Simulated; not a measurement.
AlSiCN:
```
CELL_PARAMETERS angstrom
      3.09404     0.00000     0.00000
     -1.54702     2.67952     0.00000
      0.00000     0.00000     5.02682
ATOMIC_POSITIONS crystal
  Al 0.33333 0.66667 0.50720
  Si 0.66667 0.33333 0.99732
  C  0.33333 0.66667 0.10845
  N  0.66667 0.33333 0.63702
```

Tensor components refer to the Cartesian frame of this cell.

### Question
Give the high-frequency dielectric tensor and the Born effective charge tensors of the independent atoms from DFPT, PBEsol in a plane-wave PAW code.

### Answer

ε∞:
```
5.82  0.00  0.00
0.00  5.82  0.00
0.00  0.00  5.86
```
Z* of atom 1 (Al), rows: field, columns: displacement, in e:
```
2.46  0.00  0.00
0.00  2.46  0.00
0.00  0.00  3.09
```
Z* of atom 2 (Si), rows: field, columns: displacement, in e:
```
2.89  0.00  0.00
0.00  2.89  0.00
0.00  0.00  2.64
```
Z* of atom 3 (C), rows: field, columns: displacement, in e:
```
-2.91   0.00   0.00
 0.00  -2.91   0.00
 0.00   0.00  -2.38
```
Z* of atom 4 (N), rows: field, columns: displacement, in e:
```
-2.45   0.00   0.00
 0.00  -2.45   0.00
 0.00   0.00  -3.35
```

Space group P3m1. The first step of the workflow began from a Materials Project structure, measured or hypothetical; the Crystallography Open Database copy checked does not list it. Whether it is the stable phase at ambient conditions was not checked. The PBEsol relaxation kept the symmetry of its start; phonons on a q-mesh show no instability.

Potentials: the later of the program's two PAW sets.
